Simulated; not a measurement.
Consider the following.

MnNi:
```yaml
crystal:
  lattice:
    - [3.68894, 0.00000, 0.00000]
    - [0.00000, 3.68894, 0.00000]
    - [0.00000, 0.00000, 3.48904]
  atoms:
    - { symbol: Mn, position: [0.00000, 0.00000, 0.00000] }
    - { symbol: Mn, position: [0.50000, 0.50000, 0.00000] }
    - { symbol: Ni, position: [0.50000, 0.00000, 0.50000] }
    - { symbol: Ni, position: [0.00000, 0.50000, 0.50000] }
```
The run is spin-polarised.

This is the r²SCAN-relaxed structure.

Task: All from plane-wave PAW r²SCAN, unless another level is named. Estimate the magnetic order.

Result: antiferromagnetic.

Task: What about the Bader charges?

Result: Mn +0.52, Ni -0.52 e.

Space group P4/mmm (L1₀ or tetragonal B2). The axis ratio is c/a = 1.34 in the two-atom tetragonal cell; the four-atom cell shown holds the two opposite Mn spins. The r²SCAN relaxation kept the symmetry of its start, as lowered by the spin order; its stability against distortions is not shown here. Magnetic state: antiferromagnetic, chosen from 5 collinear starts compared on coarse meshes (ties went to the first, and starts can fall back to one state), not a proven ground state. Other orbital occupations within this spin state were not tried. For itinerant 3d metals, meta-GGAs of the SCAN family and hybrids are commonly reported to give too large moments.

Potentials: the later of the program's two PAW sets.
